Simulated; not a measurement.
CdGaInO4:
```xyz
7
Lattice="3.3531 0.0000 0.0000 -1.6766 2.9039 0.0000 0.0000 0.0000 41.0000" Properties=species:S:1:pos:R:3 pbc="T T F"
O      0.0000     0.0000    24.1933
Ga     0.0000     1.9359    17.2435
O      0.0000     1.9359    19.0792
Cd     1.6766     0.9680    23.6125
O      1.6766     0.9680    21.1891
In     0.0000     0.0000    20.2974
O      0.0000     0.0000    16.8067
```
The layer is periodic in x and y and isolated along z.

Relaxed with r²SCAN+D4. Special points in fractions of this cell's reciprocal vectors: Γ (0.000, 0.000, 0.000); M (0.500, 0.000, 0.000); K (0.333, 0.333, 0.000).

Task: List the band energies nearest the Fermi level at these points for DFT-r²SCAN+D4 with PAW potentials.

Result: In eV from the Fermi level; about four levels below and three above (degenerate sets whole), none deeper than 8.9 eV; … stands for higher levels left out; points with the same levels are listed once.

```
k                    below           above
-  -----------------------  --------------
Γ  -2.96 -2.96 -1.99 -1.09  0.31 0.31 0.92
M  -3.00 -2.98 -1.27 -1.06     2.09 3.71 …
K  -3.86 -2.70 -2.67 -1.01          3.78 …
```

Space group P3m1 (InGaZnO4 single slab-type). The layer was typed in or built on a layer type; whether it exists free-standing was not checked. The r²SCAN+D4 relaxation kept the symmetry of its start; its stability against distortions is not shown here. Spin–orbit coupling is left out wherever it is not named.

Potentials: the later of the program's two PAW sets.
